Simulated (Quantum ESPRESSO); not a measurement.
Field gradients of Al2CdS4 from the PAW reconstruction of the field gradient on a scalar-relativistic PBE ground state (a modified build of Quantum ESPRESSO, JTH datasets), 20 Ha, k-mesh 4×4×4 through Γ:

```xyz
14
Lattice="0.0000 5.1390 5.1390 5.1390 0.0000 5.1390 5.1390 5.1390 0.0000" Properties=species:S:1:pos:R:3 pbc="T T T"
Al     1.2847     1.2847     1.2847
Al     1.2847     3.8542     3.8542
Al     3.8542     3.8542     1.2847
Al     3.8542     1.2847     3.8542
Cd     7.7085     7.7085     7.7085
Cd     5.1390     5.1390     5.1390
S      6.5724     6.5724     3.7055
S      6.2750     9.1419     6.2750
S      3.7055     3.7055     3.7055
S      9.1419     6.2750     6.2750
S      6.5724     3.7055     6.5724
S      6.2750     6.2750     9.1419
S      3.7055     6.5724     6.5724
S      9.1419     9.1419     9.1419
```
The cell comes from the Materials Project (a computed structure). It is Al2CdS4 in Fd-3m; whether this form has been observed was not checked. Stability against distortions was not tested.

Vzz is the sum of three terms, each taken along its main axis: the smooth valence density, the ions (nucleus and frozen core) with the augmentation charges of all other spheres, and the all-electron minus smooth density in the atom's own sphere. The split hangs on the datasets.  Cores are frozen. Against all-electron runs on small test molecules, this scheme's |Vzz| missed by −7 % on Al, −3 % on S.

| site | smooth valence density | ions and other spheres | own sphere | Vzz (a.u.) |
|---|---|---|---|---|
| Al (atoms 1, 2, 3, 4) | -0.126 | 0.119 | ___ | ___ |
| S (atoms 7, 8, 9, 10, 11, 12, …) | -0.100 | 0.112 | ___ | ___ |

**Question.** Fill in the missing entries.

**Answer.** 
- Al (atoms 1, 2, 3, 4), own sphere: -0.043
- Al (atoms 1, 2, 3, 4), Vzz (a.u.): -0.050
- S (atoms 7, 8, 9, 10, 11, 12, …), own sphere: 0.114
- S (atoms 7, 8, 9, 10, 11, 12, …), Vzz (a.u.): 0.127
